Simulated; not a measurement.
InS:
```cif
data_In4S4
_chemical_formula_sum 'In4 S4'
_space_group_name_H-M_alt 'Pnnm'
_space_group_IT_number 58
_space_group_name_Hall '-P 2 2n'
_cell_length_a 4.37733
_cell_length_b 10.68074
_cell_length_c 3.95041
_cell_angle_alpha 90.000
_cell_angle_beta 90.000
_cell_angle_gamma 90.000
loop_
_atom_site_label
_atom_site_type_symbol
_atom_site_symmetry_multiplicity
_atom_site_Wyckoff_symbol
_atom_site_fract_x
_atom_site_fract_y
_atom_site_fract_z
_atom_site_occupancy
In1 In 4 g 0.12006 0.12011 0.00000 1
S1 S 4 g 0.01014 0.65038 0.00000 1
```

Relaxed with PBEsol.

Q: Which orbitals make up the states near the band edges in PBEsol (plane waves, PAW)?

A: Top 1 eV of the valence band: S 3p 64 %, In 5p 22 %, In 5s 11 %. Bottom 1 eV of the conduction band: In 5s 46 %, S 3p 29 %, In 5p 15 %, S 3s 7 %. Projections are on Löwdin-orthogonalised atomic valence shells; empty p or d shells of many metals are not among them.

Q: Tabulate the density of states.

A: States/eV per cell of 8 atoms, in 0.25 eV bins, energy from the valence-band maximum.

| E (eV) | total | S 3p | In 5p | In 5s |
|---|---|---|---|---|
| -7.88 | 0.00 | 0.00 | 0.00 | 0.00 |
| -7.63 | 0.00 | 0.00 | 0.00 | 0.00 |
| -7.38 | 0.00 | 0.00 | 0.00 | 0.00 |
| -7.13 | 0.00 | 0.00 | 0.00 | 0.00 |
| -6.88 | 0.18 | 0.08 | 0.01 | 0.09 |
| -6.63 | 1.87 | 0.74 | 0.17 | 0.90 |
| -6.38 | 3.95 | 1.49 | 0.41 | 1.88 |
| -6.13 | 3.91 | 1.46 | 0.43 | 1.81 |
| -5.88 | 3.68 | 1.42 | 0.43 | 1.62 |
| -5.63 | 2.02 | 0.89 | 0.26 | 0.77 |
| -5.38 | 4.84 | 2.56 | 0.60 | 1.46 |
| -5.13 | 4.27 | 2.29 | 0.44 | 1.24 |
| -4.88 | 2.34 | 1.25 | 0.23 | 0.63 |
| -4.63 | 1.74 | 0.95 | 0.20 | 0.40 |
| -4.38 | 1.76 | 1.00 | 0.30 | 0.30 |
| -4.13 | 3.40 | 1.98 | 0.98 | 0.30 |
| -3.88 | 3.83 | 2.33 | 1.06 | 0.27 |
| -3.63 | 4.30 | 2.69 | 1.12 | 0.29 |
| -3.38 | 4.67 | 3.02 | 1.14 | 0.30 |
| -3.13 | 4.90 | 3.33 | 1.11 | 0.26 |
| -2.88 | 5.77 | 4.13 | 1.19 | 0.25 |
| -2.63 | 6.63 | 4.99 | 1.17 | 0.27 |
| -2.38 | 5.57 | 4.32 | 0.86 | 0.23 |
| -2.13 | 6.33 | 5.05 | 0.87 | 0.24 |
| -1.88 | 5.54 | 4.36 | 0.81 | 0.24 |
| -1.63 | 7.10 | 5.49 | 1.14 | 0.27 |
| -1.38 | 8.54 | 6.46 | 1.50 | 0.34 |
| -1.13 | 5.16 | 3.48 | 1.14 | 0.38 |
| -0.88 | 5.85 | 3.66 | 1.40 | 0.61 |
| -0.63 | 2.47 | 1.65 | 0.47 | 0.26 |
| -0.38 | 1.17 | 0.77 | 0.22 | 0.14 |
| -0.13 | 0.20 | 0.13 | 0.03 | 0.03 |
| 0.12 | 0.00 | 0.00 | 0.00 | 0.00 |
| 0.37 | 0.00 | 0.00 | 0.00 | 0.00 |
| 0.62 | 0.00 | 0.00 | 0.00 | 0.00 |
| 0.87 | 0.02 | 0.01 | 0.00 | 0.01 |
| 1.12 | 0.33 | 0.10 | 0.04 | 0.16 |
| 1.37 | 1.00 | 0.30 | 0.13 | 0.48 |
| 1.62 | 1.99 | 0.57 | 0.31 | 0.90 |
| 1.87 | 4.17 | 1.13 | 0.87 | 1.66 |
| 2.12 | 5.68 | 1.57 | 1.29 | 2.15 |
| 2.37 | 2.82 | 0.88 | 0.57 | 1.09 |
| 2.62 | 2.01 | 0.46 | 0.74 | 0.54 |
| 2.87 | 3.61 | 0.72 | 1.77 | 0.60 |
| 3.12 | 4.19 | 0.73 | 2.36 | 0.40 |
| 3.37 | 3.85 | 0.63 | 2.25 | 0.26 |
| 3.62 | 4.69 | 0.83 | 2.69 | 0.32 |
| 3.87 | 6.96 | 1.29 | 3.98 | 0.46 |
| 4.12 | 7.39 | 1.38 | 4.18 | 0.47 |
| 4.37 | 3.21 | 0.49 | 1.86 | 0.29 |
| 4.62 | 3.51 | 0.53 | 2.01 | 0.30 |
| 4.87 | 3.75 | 0.54 | 2.18 | 0.29 |
| 5.12 | 3.44 | 0.49 | 2.03 | 0.24 |
| 5.37 | 3.94 | 0.58 | 2.26 | 0.27 |
| 5.62 | 6.18 | 0.90 | 3.43 | 0.36 |

The first step of the workflow began from a Materials Project structure, measured or hypothetical; the Crystallography Open Database files this formula in space group No. 58, but the cells were not matched. Its standing as an ambient phase is unchecked. The cell was relaxed with PBEsol under the symmetry of its start; whether a distortion lowers the energy is not shown. Spin–orbit coupling is left out wherever it is not named.

Potentials: the later of the program's two PAW sets.
